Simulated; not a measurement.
Cr$_{2}$N (anti-CdI2 type, space group No. 164) at seven volumes, plane-wave PAW PBEsol, shape and atoms relaxed at each. One row is withheld.

```
V (Å³/atom)  P (GPa)
-----------  -------
8.615          27.01
8.899              ?
9.183           8.49
9.467           0.00
9.751          -7.39
10.035        -13.56
10.320        -18.66
```

### Question
Fit the shown pressures and predict the withheld one.

### Answer
P = (3/2)B₀(x^(7/2) − x^(5/2))[1 + (3/4)(B′ − 4)(x − 1)] with x = (V₀/V)^(2/3). Least squares on the six rows gives V₀ = 9.469 Å³/atom, B₀ = 251 GPa, B′ = 2.93. At V = 8.899, x = 1.0423 and P = 17.05 GPa. The run itself gave 16.46 GPa. The cell doesn't shrink evenly: on compression from 9.183 to 8.615 Å³/atom its c axis lengthens from 4.16 to 4.25 Å while a shortens. One smooth curve through all volumes is therefore only approximate, and so are its B₀ and B′.

Space group P-3m1 (anti-CdI2 type). A made-up cell: these elements were put on the sites of a structure type; neither database checked (COD, Materials Project) lists it. COD files the formula under space group No. 162, so this cell is another polymorph or a model. Whether it is the stable phase at ambient conditions was not checked. The cell was relaxed with PBEsol under the symmetry of its start; of distortions, only those at the zone centre were tested. The workflow began spin-polarised and lost its moments.

Potentials: the earlier of the program's two PAW sets. The files were generated under PBE; for other functionals the program regenerates the frozen cores, and for LDA and PBEsol the local potential too.
